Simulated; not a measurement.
Mn3Ir:
```
CELL_PARAMETERS angstrom
      5.10582     0.00000     0.00000
     -2.55291     4.42177     0.00000
      0.00000     0.00000     3.99665
ATOMIC_POSITIONS crystal
  Mn 0.15690 0.31380 0.75000
  Mn 0.15690 0.84310 0.75000
  Mn 0.68620 0.84310 0.75000
  Mn 0.84310 0.68620 0.25000
  Mn 0.84310 0.15690 0.25000
  Mn 0.31380 0.15690 0.25000
  Ir 0.66667 0.33333 0.75000
  Ir 0.33333 0.66667 0.25000
```

Relaxed with PBEsol. Special points in fractions of this cell's reciprocal vectors: Γ (0.000, 0.000, 0.000); M (0.500, 0.000, 0.000); K (0.333, 0.333, 0.000); A (0.000, 0.000, 0.500); L (0.500, 0.000, 0.500); H (0.333, 0.333, 0.500).

Problem. List the band energies nearest the Fermi level at these points for the non-magnetic state of this hexagonal cell, for PBEsol with spin–orbit coupling (plane waves, PAW).

Solution. In eV from the Fermi level; about four levels below and three above (degenerate sets whole), none deeper than 8.9 eV; points with the same levels are listed once.

| k | below | above |
|---|---|---|
| Γ | -0.55 -0.55 -0.43 -0.43 | 0.74 0.74 1.40 1.40 |
| M | -0.37 -0.37 -0.29 -0.29 | 0.03 0.03 0.05 0.05 |
| K | -0.04 -0.04 -0.01 -0.01 | 0.32 0.32 0.36 0.36 |
| A | -0.10 -0.10 -0.10 -0.10 | 0.19 0.19 0.19 0.19 |
| L | -0.06 -0.06 -0.06 -0.06 | 0.89 0.89 0.89 0.89 |
| H | -0.63 -0.63 -0.04 -0.04 | 0.01 0.01 1.17 1.17 |

Space group P6_3/mmc. The workflow started from a Materials Project entry (that database holds measured and hypothetical structures alike); the Crystallography Open Database copy checked does not list it. Whether it is the stable phase at ambient conditions was not checked. The PBEsol relaxation kept the symmetry of its start; its stability against distortions is not shown here. The workflow began spin-polarised and lost its moments, so the levels are those of a non-magnetic state. The known cubic phase of Mn3Ir is an antiferromagnet; antiferromagnetic orders are not compared here, and the ground state of this cell may be magnetic, with other bands.

Potentials: the earlier of the program's two PAW sets. The files were generated under PBE; for other functionals the program regenerates the frozen cores, and for LDA and PBEsol the local potential too.
